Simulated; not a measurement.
CeCd3:
```yaml
crystal:
  lattice:
    - [0.00000, 3.65050, 3.65050]
    - [3.65050, 0.00000, 3.65050]
    - [3.65050, 3.65050, 0.00000]
  atoms:
    - { symbol: Ce, position: [0.00000, 0.00000, 0.00000] }
    - { symbol: Cd, position: [0.50000, 0.50000, 0.50000] }
    - { symbol: Cd, position: [0.75000, 0.75000, 0.75000] }
    - { symbol: Cd, position: [0.25000, 0.25000, 0.25000] }
```

Relaxed with r²SCAN.

Question: Which orbitals make up the states near the Fermi level at the r²SCAN level (PAW)?

Answer: Within 0.5 eV of the Fermi level: Ce 4f 66 %, Ce 5d 16 %, outside the projected shells 10 %. Projections are on Löwdin-orthogonalised atomic valence shells; empty p or d shells of many metals are not among them.

Question: Tabulate the density of states.

Answer: States/eV per cell of 4 atoms, in 0.25 eV bins, energy from the Fermi level.

```tsv
E (eV)	total	Ce 4f	Ce 5d	Cd 5s
-7.85	0.03	0.00	0.00	0.02
-7.60	0.18	0.00	0.00	0.11
-7.35	0.27	0.00	0.00	0.16
-7.10	0.35	0.00	0.00	0.21
-6.85	0.42	0.00	0.01	0.26
-6.60	0.48	0.00	0.01	0.31
-6.35	0.55	0.00	0.02	0.35
-6.10	0.62	0.00	0.03	0.40
-5.85	0.69	0.00	0.04	0.46
-5.60	0.78	0.00	0.06	0.52
-5.35	0.91	0.00	0.09	0.59
-5.10	0.91	0.00	0.10	0.62
-4.85	1.15	0.00	0.16	0.80
-4.60	1.24	0.00	0.22	0.82
-4.35	0.87	0.00	0.18	0.54
-4.10	1.34	0.00	0.26	0.88
-3.85	1.58	0.01	0.36	1.01
-3.60	1.70	0.01	0.49	0.97
-3.35	1.78	0.01	0.60	0.94
-3.10	1.68	0.01	0.65	0.83
-2.85	1.33	0.02	0.55	0.61
-2.60	1.10	0.02	0.48	0.47
-2.35	0.95	0.02	0.44	0.36
-2.10	0.93	0.03	0.43	0.29
-1.85	1.01	0.04	0.44	0.23
-1.60	1.15	0.05	0.49	0.19
-1.35	1.63	0.06	0.71	0.17
-1.10	4.45	0.16	2.46	0.15
-0.85	2.60	0.43	1.23	0.08
-0.60	4.64	3.29	0.71	0.06
-0.35	1.28	0.30	0.47	0.05
-0.10	1.52	0.32	0.61	0.06
0.15	2.96	1.37	0.77	0.19
0.40	10.17	8.66	0.70	0.18
0.65	3.03	2.02	0.56	0.11
0.90	3.70	2.17	0.79	0.14
1.15	10.55	9.51	0.56	0.07
```

Space group Fm-3m. The first step of the workflow began from a Materials Project structure, measured or hypothetical; the Crystallography Open Database copy checked does not list it. With Ce and Cd taken as one species the cell has the higher symmetry Im-3m, so it may be an ordered model of a mixed-site phase. Whether it is the stable phase at ambient conditions was not checked. The cell was relaxed with r²SCAN under the symmetry of its start; its stability against distortions is not shown here. The run started spin-polarised, and the final state is ferromagnetic, chosen from 2 collinear starts compared on coarse meshes (ties went to the first, and starts can fall back to one state), not a proven ground state. The 4f shell is in the valence, and the state reached may lie above the lowest one. Other orbital occupations within this spin state were not tried. No Hubbard U is applied. Scalar-relativistic: spin–orbit coupling is off unless named, which matters more the heavier the elements.

Potentials: the later of the program's two PAW sets.
